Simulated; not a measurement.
According to plane-wave PAW PBE, YAs in the rock salt structure (Fm-3m) relaxes to a = 5.825 Å. Y has 6 nearest neighbours from 2.91 Å (octahedral); As has 6 nearest neighbours from 2.91 Å (octahedral). Its formation energy from the elements is -1.57 eV/atom, with no fitted shifts.

Electronic character: metallic (no gap).

The workflow started from a Materials Project entry (that database holds measured and hypothetical structures alike); the Crystallography Open Database files this formula in space group No. 225, but the cells were not matched. Whether it is the stable phase at ambient conditions was not checked. The PBE relaxation kept the symmetry of its start; whether a distortion lowers the energy is not shown. No spin polarisation was allowed. The references are the lowest solids computed at this level, not always the standard phases. Spin–orbit coupling is left out wherever it is not named.

Potentials: the earlier of the program's two PAW sets.
